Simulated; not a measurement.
Input file for the unnamed code:

Unnamed-code input:
```yaml
crystal:
  lattice:
    - [1.865, -7.36, 0.0]
    - [1.865, 7.36, 0.0]
    - [0.0, 0.0, 3.67]
  atoms:
    - { symbol: Si, position: [0.939, 0.061, 0.75] }
    - { symbol: Si, position: [0.061, 0.939, 0.25] }
    - { symbol: Si, position: [0.25, 0.75, 0.75] }
    - { symbol: Si, position: [0.75, 0.25, 0.25] }
    - { symbol: Zr, position: [0.604, 0.396, 0.75] }
    - { symbol: Zr, position: [0.396, 0.604, 0.25] }
kpoints:
  mp_grid: { grid: [7, 7, 7] }
hamiltonian:
  xc: r2scan
  pseudopotentials: { kind: paw }
scf:
  occupations: { method: gaussian, width: 0.05 }
relax:
  f_tol: 0.02
  max_steps: 150
  cell: {}
output: { eigenvalues: true }
```

Output (shortened):

```
Relaxation: its limit of steps is 150 (relax.max_steps)
basis.fft_grid_basis auto: the FFT boxes are laid along the combinations [[1, 1, 0], [0, 1, 0], [0, 0, 1]] of the cell's own vectors, 3.730, 7.593 and 3.670 Å …
Pseudopotentials: kind: paw
Pseudopotential: Si, paw, valence charge 4
Pseudopotential: Zr, paw, valence charge 12
Functional definition: r2SCAN
Crystal: 6 atoms, lattice volume = 100.752 Å³
Basis set: ecut = 500 eV, 2561 PW (Γ), FFT grids on a1+a2, a2, a3, exchange–correlation on 120×240×108 points (64 copies of the dense FFT grid, shifted against one another)
Bands: 26, of which v1, the nominal top of the filled ones, is band 20 counted from 1 (19 counted from 0)
Symmetry: 8 space group operations
Space group: Cmcm (ITA 63), of the structure as read, at distance tolerance 4.7e-5 Å
k-points: 64 of 343
PAW frozen core: Si, regenerated for the run's functional
PAW frozen core: Zr, regenerated for the run's functional
Initial wavefunctions: pseudopotential atomic-orbital guess
Eigensolver: davidson
Functional: x = r2scan, c = r2scan; τ floored in thin density (d = 2e-4 eV/Å³)
all-band conjugate gradients solve this SCF's bands
SCF 1 converged in 7 iterations: F = -10950.108926 eV  dr2 = 5.79e-9
relax step   1: F+E_penalty+E_count = -10950.10892592 eV  Δ(F+E_penalty+E_count) = +0.000e0 eV  max|allowed force component| = 1.151e0 eV/Å  Δτ_max = 0.0000 Å  P = -1.263 GPa  Ω = 100.752 Å³  (7 SCF iters, dr2 threshold 1.00e-7 eV, accepted)
density extrapolation: transplant  |δρ|_rms = 2.982e-2 e/Å³  SAD shift = 4.933e-2 e/Å³
Crystal: 6 atoms, lattice volume = 100.591 Å³
Basis set: ecut = 500 eV, 2577 PW (Γ), FFT grids on a1+a2, a2, a3, exchange–correlation on 120×240×108 points (64 copies of the dense FFT grid, shifted against one another)
Initial density: handed on by an earlier stage of this run
Initial wavefunctions: those handed on with the density
SCF 2 converged in 6 iterations: F = -10950.249679 eV  dr2 = 2.57e-7
relax step   2: F+E_penalty+E_count = -10950.24967862 eV  Δ(F+E_penalty+E_count) = -1.408e-1 eV  max|allowed force component| = 3.553e-1 eV/Å  Δτ_max = 0.1077 Å  P = -0.454 GPa  Ω = 100.591 Å³  energy of the carried Pulay correction = +4.429e-5 eV  (6 SCF …
density extrapolation: transplant  |δρ|_rms = 2.958e-2 e/Å³  SAD shift = 3.171e-2 e/Å³
Crystal: 6 atoms, lattice volume = 99.887 Å³
Basis set: ecut = 500 eV, 2533 PW (Γ), FFT grids on a1+a2, a2, a3, exchange–correlation on 120×240×108 points (64 copies of the dense FFT grid, shifted against one another)
SCF 3 converged in 6 iterations: F = -10950.229891 eV  dr2 = 3.02e-7
relax step   3: F+E_penalty+E_count = -10950.22989060 eV  Δ(F+E_penalty+E_count) = +1.979e-2 eV  max|allowed force component| = 6.462e-1 eV/Å  Δτ_max = 0.0708 Å  P = +1.653 GPa  Ω = 99.887 Å³  energy of the carried Pulay correction = +2.399e-4 eV  (6 SCF …
density extrapolation: transplant  |δρ|_rms = 2.942e-2 e/Å³  SAD shift = 1.359e-2 e/Å³
Crystal: 6 atoms, lattice volume = 100.558 Å³
Basis set: ecut = 500 eV, 2569 PW (Γ), FFT grids on a1+a2, a2, a3, exchange–correlation on 120×240×108 points (64 copies of the dense FFT grid, shifted against one another)
SCF 4 converged in 9 iterations: F = -10950.285496 eV  dr2 = 1.22e-11
relax step   4: F+E_penalty+E_count = -10950.28549584 eV  Δ(F+E_penalty+E_count) = -3.582e-2 eV  max|allowed force component| = 6.426e-2 eV/Å  Δτ_max = 0.0252 Å  P = -0.110 GPa  Ω = 100.558 Å³  energy of the carried Pulay correction = +5.366e-5 eV  (9 SCF iters, accepted)
density extrapolation: transplant  |δρ|_rms = 2.936e-2 e/Å³  SAD shift = 4.998e-3 e/Å³
Crystal: 6 atoms, lattice volume = 100.588 Å³
Basis set: ecut = 500 eV, 2565 PW (Γ), FFT grids on a1+a2, a2, a3, exchange–correlation on 120×240×108 points (64 copies of the dense FFT grid, shifted against one another)
SCF 5 converged in 4 iterations: F = -10950.286218 eV  dr2 = 1.65e-7
relax step   5: F+E_penalty+E_count = -10950.28621779 eV  Δ(F+E_penalty+E_count) = -7.219e-4 eV  max|allowed force component| = 1.331e-2 eV/Å  Δτ_max = 0.0055 Å  P = -0.010 GPa  Ω = 100.588 Å³  energy of the carried Pulay correction = +4.527e-5 eV  (4 SCF …
density extrapolation: transplant  |δρ|_rms = 2.938e-2 e/Å³  SAD shift = 1.193e-3 e/Å³
Crystal: 6 atoms, lattice volume = 100.564 Å³
SCF 6 converged in 5 iterations: F = -10950.286262 eV  dr2 = 2.19e-9
relax step   6: F+E_penalty+E_count = -10950.28626160 eV  Δ(F+E_penalty+E_count) = -4.381e-5 eV  max|allowed force component| = 2.655e-3 eV/Å  Δτ_max = 0.0011 Å  P = +0.003 GPa  Ω = 100.564 Å³  energy of the carried Pulay correction = +5.182e-5 eV  (5 SCF …
Crystal: 6 atoms, lattice volume = 100.564 Å³
Basis set: ecut = 500 eV, 2569 PW (Γ), FFT grids on a1+a2, a2, a3, exchange–correlation on 108×240×108 points (64 copies of the dense FFT grid, shifted against one another)
Initial wavefunctions: pseudopotential atomic-orbital guess (no wavefunctions were taken with the density)
SCF 7 converged in 4 iterations: F = -10950.286222 eV  dr2 = 3.00e-11
relax step   7: F+E_penalty+E_count = -10950.28622224 eV  Δ(F+E_penalty+E_count) = +3.936e-5 eV  max|allowed force component| = 2.644e-3 eV/Å  Δτ_max = 0.0000 Å  P = +0.004 GPa  Ω = 100.564 Å³  stress off target by 3.45e-2 GPa  SCF on the basis re-selected at …
SCF converged after 4 iterations
Stability not checked: this state was not tested for a lower state beside it, because too few of the mixer's solves of this state at the end of the SCF gave a …
Free energy (F): -10950.286222 eV
Harris-Foulkes:  -10950.286222 eV  (|F-HF|=7.09e-11)
Internal energy: -10950.285574 eV  (E = F + TS)
E sigma→0 (E₀):  -10950.285898 eV
Entropy (-TS):   -0.000648 eV (-0.108 meV/atom)
Fermi energy:    12.681190 eV
--- Per-component energies (eV) ---
  E_band       = -150.401447
  E_kinetic    = 835.051071
  E_local      = -1519.636074  (includes V_loc(G=0)·N_el)
  E_nonlocal   = 256.816913
  E_hartree    = 522.353315
  E_xc         = -522.681260
  E_vxc        = -629.175040  (∫ρ·V_xc dr)
  E_paw        = -8019.432976  (= ΣΔE_a)
  E_vpaw       = -171.223221  (= ΣTr[D̂ρ^β])
  E_aug_tail   = 0.000037  (compensation charges beyond the density's cutoff)
  E_vtau       = 33.058250  (kinetic-family band-sum trace: ∫τ·v_τ [+ j·A + Jᵃ·Aᵃ] dr)
  E_ewald      = -2502.121383
  E_core_change = -0.635215  (= ΣΔE_core)
  E_smearing   = -0.000648  (= −TS)
  E_closure    = 0.000000  (closes the sum)
  Σ components = -10950.286222   (vs F -10950.286222, Δ=0.00e0)
--- Forces (eV/Å), atoms counted from 1 ---
  atom   1  Si     0.00000000     0.00093247     0.00000000
  atom   2  Si     0.00000000    -0.00093247     0.00000000
  atom   3  Si     0.00000000     0.00264360     0.00000000
  atom   4  Si     0.00000000    -0.00264360     0.00000000
  atom   5  Zr     0.00000000    -0.00033446     0.00000000
  atom   6  Zr     0.00000000     0.00033446     0.00000000
  max |Σ_I F_I| component: 0.00e0 eV/Å
--- Stress (GPa, compression-positive) ---
        0.016206       0.000000       0.000000
        0.000000       0.030076       0.000000
        0.000000       0.000000      -0.034474
  P = ⅓ Tr σ = 0.0039 GPa (0.039 kbar)
  The stress holds the Pulay correction. Without it, at fixed plane waves, as pw.x and ABINIT print it: P = -0.0408 GPa
  The stress includes an estimate of the error left by incomplete SCF convergence (largest component  0.0000 GPa …
--- Band table (eV; the first three rows and the last of 64) ---
  k-point 0: bands = ["-37.8455", "-37.8338", "-15.3953", "-15.2383", "-15.2329", "-15.2168", "-15.1831", "-15.1481", "-0.1781", "1.5382", "4.4362", "8.9995", "9.3967", "9.5339", "9.7377", "10.0465", "10.0531", "10.1594", "10.2566", "12.6898", "13.9386", …
  k-point 1: bands = ["-37.8428", "-37.8323", "-15.3846", "-15.2480", "-15.2335", "-15.2141", "-15.2069", "-15.1856", "0.0801", "1.7231", "4.6938", "7.6076", "8.0177", "9.7001", "9.8892", "10.0708", "10.2802", "10.3528", "11.1273", "12.9210", "13.3196", …
  k-point 2: bands = ["-37.8365", "-37.8292", "-15.3645", "-15.3149", "-15.2612", "-15.2302", "-15.2221", "-15.2086", "0.8311", "2.2763", "5.0386", "5.8882", "6.3459", "9.5611", "10.0832", "10.2207", "10.4155", "10.5122", "12.0099", "12.2619", "12.4442", …
  k-point 63: bands = ["-37.8304", "-37.8279", "-15.3840", "-15.3812", "-15.2692", "-15.2504", "-15.2112", "-15.2058", "2.3690", "2.6127", "3.8601", "4.0521", "8.0021", "9.0462", "9.3603", "10.0536", "10.2651", "10.5910", "11.2561", "12.2283", "12.3702", …
  band table: 26 of 26 bands, residual norms ≤ 1.0e-3 eV
--- Relaxed structure (6 steps of the walk, 5 accepted, 1 SCFs on fresh bases) ---
  F+E_penalty+E_count = -10950.28622224 eV   max|allowed force component| = 2.644e-3 eV/Å   (the final SCF, on the basis selected at the relaxed cell)
to start a new deck from the relaxed geometry:
  cell:  # Å, volume = 100.5642 Å³
    - [1.8434335059621583, -7.44233832331669, 0.0]
    - [1.8434335059621583, 7.44233832331669, 0.0]
    - [0.0, 0.0, 3.665023120685936]
  atoms:
    - { symbol: Si, position: [0.9484411004621356, 0.05155889953786447, 0.7500000000000001] }
    - { symbol: Si, position: [0.05155889953786447, 0.9484411004621356, 0.25] }
    - { symbol: Si, position: [0.2498468435251474, 0.7501531564748528, 0.7500000000000001] }
    - { symbol: Si, position: [0.7501531564748528, 0.2498468435251474, 0.25] }
    - { symbol: Zr, position: [0.6061288812793225, 0.39387111872067765, 0.7500000000000001] }
    - { symbol: Zr, position: [0.39387111872067765, 0.6061288812793225, 0.25] }
```

Cost: around 2.8 core-minutes (rough) on shared cores.

Symmetry was held in the r²SCAN relaxation. No spin polarisation was allowed. Scalar-relativistic: spin–orbit coupling is off unless named, which matters more the heavier the elements.

Potentials: the later of the program's two PAW sets.

The unnamed code is a plane-wave DFT program.
